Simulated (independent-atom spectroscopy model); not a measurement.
X-ray reflectivity of Ga₂O₃ / AlN / Nb / B₄C / GaAs

Calculated: specular X-ray reflectivity by Parratt recursion with Névot-Croce roughness and Henke factors; no beam divergence or background; θ is the grazing angle of incidence, not 2θ. Photon energy 6930.3 eV; layers from the top.

```tsv
layer	density (g/cm³)	thickness (nm)	roughness of its top (nm)
Ga₂O₃	5.62	5.01	0.39
AlN	3.24	35.6	0.65
Nb	8.2	4.78	0.89
B₄C	2.5	3.67	0.19
GaAs	5.32	substrate	0.53
```

```csv
θ (°),log₁₀ R
0.07,0.00
0.09,-0.01
0.11,-0.01
0.13,-0.01
0.15,-0.01
0.17,-0.01
0.19,-0.01
0.21,-0.02
0.23,-0.02
0.25,-0.02
0.27,-0.03
0.29,-0.04
0.31,-0.13
0.33,-0.18
0.35,-0.19
0.37,-1.36
0.39,-0.71
0.41,-0.43
0.43,-0.54
0.45,-1.33
0.47,-1.24
0.49,-0.63
0.51,-0.60
0.53,-0.89
0.55,-2.00
0.57,-1.25
0.59,-0.84
0.61,-0.83
0.63,-1.13
0.65,-1.99
0.67,-1.64
0.69,-1.18
0.71,-1.13
0.73,-1.37
0.75,-2.04
0.77,-2.28
0.79,-1.67
0.81,-1.53
0.83,-1.69
0.85,-2.22
0.87,-3.12
0.89,-2.30
0.91,-2.04
0.93,-2.14
0.95,-2.60
0.97,-4.09
0.99,-2.97
1.01,-2.60
1.03,-2.68
1.05,-3.19
1.07,-5.12
1.09,-3.27
1.11,-2.96
1.13,-3.07
1.15,-3.69
1.17,-4.22
1.19,-3.27
1.21,-3.02
1.23,-3.10
1.25,-3.58
```

The reflectivity stays below one half from 0.37° on. Away from its ends the grid shows 9 minima deeper than 0.02 in log₁₀ R, and log₁₀ R is -3.6 at 1.25°.
